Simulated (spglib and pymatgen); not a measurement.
Space group Pbca (No. 61); a = 5.098 Å, b = 10.093 Å, c = 5.271 Å, α = 90.00°, β = 90.00°, γ = 90.00°

```tsv
atom	site	symmetry	x	y	z
Zr	8c	1	0.2530	0.1156	0.0341
O	8c	1	0.1278	0.2101	0.3747
O	8c	1	0.4975	0.4776	0.2388
```

Problem. List all atoms of the conventional cell.

Solution. 24 atoms, in fractional coordinates:

| atom | x | y | z |
|---|---|---|---|
| Zr | 0.2470 | 0.6156 | 0.0341 |
| Zr | 0.2470 | 0.8844 | 0.5341 |
| Zr | 0.2530 | 0.1156 | 0.0341 |
| Zr | 0.2530 | 0.3844 | 0.5341 |
| Zr | 0.7470 | 0.6156 | 0.4659 |
| Zr | 0.7470 | 0.8844 | 0.9659 |
| Zr | 0.7530 | 0.1156 | 0.4659 |
| Zr | 0.7530 | 0.3844 | 0.9659 |
| O | 0.1278 | 0.2101 | 0.3747 |
| O | 0.1278 | 0.2899 | 0.8747 |
| O | 0.3722 | 0.7101 | 0.3747 |
| O | 0.3722 | 0.7899 | 0.8747 |
| O | 0.6278 | 0.2101 | 0.1253 |
| O | 0.6278 | 0.2899 | 0.6253 |
| O | 0.8722 | 0.7101 | 0.1253 |
| O | 0.8722 | 0.7899 | 0.6253 |
| O | 0.0025 | 0.5224 | 0.7388 |
| O | 0.0025 | 0.9776 | 0.2388 |
| O | 0.4975 | 0.0224 | 0.7388 |
| O | 0.4975 | 0.4776 | 0.2388 |
| O | 0.5025 | 0.5224 | 0.7612 |
| O | 0.5025 | 0.9776 | 0.2612 |
| O | 0.9975 | 0.0224 | 0.7612 |
| O | 0.9975 | 0.4776 | 0.2612 |

The structure is the DFT-relaxed one (GGA, GGA+U or r2SCAN) of Materials Project entry mp-1190186. Worked out with spglib and pymatgen to 0.01 Å.
